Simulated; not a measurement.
CuI:
```yaml
crystal:
  lattice:
    - [4.16198, 0.00000, 0.00000]
    - [-2.08099, 3.60438, 0.00000]
    - [0.00000, 0.00000, 9.51405]
  atoms:
    - { symbol: Cu, position: [0.49991, 0.00000, 0.33333] }
    - { symbol: Cu, position: [0.00000, 0.49991, 0.66667] }
    - { symbol: Cu, position: [0.50009, 0.50009, 0.00000] }
    - { symbol: I, position: [0.49998, 0.00000, 0.83333] }
    - { symbol: I, position: [0.00000, 0.49998, 0.16667] }
    - { symbol: I, position: [0.50002, 0.50002, 0.50000] }
```

Cartesian axes are those of the cell as given.

Give the high-frequency dielectric tensor and the Born effective charge tensors of the independent atoms from DFPT, DFT-PBEsol with PAW potentials.


ε∞:
```
8.09  0.00  0.00
0.00  8.09  0.00
0.00  0.00  9.44
```
Z* of atom 1 (Cu), rows: field, columns: displacement, in e:
```
0.78  0.00  0.00
0.00  1.24  0.00
0.00  0.00  1.28
```
Z* of atom 4 (I), rows: field, columns: displacement, in e:
```
-0.69   0.00   0.00
 0.00  -1.34   0.00
 0.00   0.00  -1.28
```


Space group P3_121, very nearly P6_422. The start of the workflow was typed in or built on a structure type; neither database checked (COD, Materials Project) lists it. It is not the phase usual at ambient conditions (space group No. 216). The cell was relaxed with PBEsol under the symmetry of its start; whether a distortion lowers the energy is not shown. The workflow began spin-polarised and lost its moments. Spin–orbit coupling is left out wherever it is not named.

Potentials: the later of the program's two PAW sets.
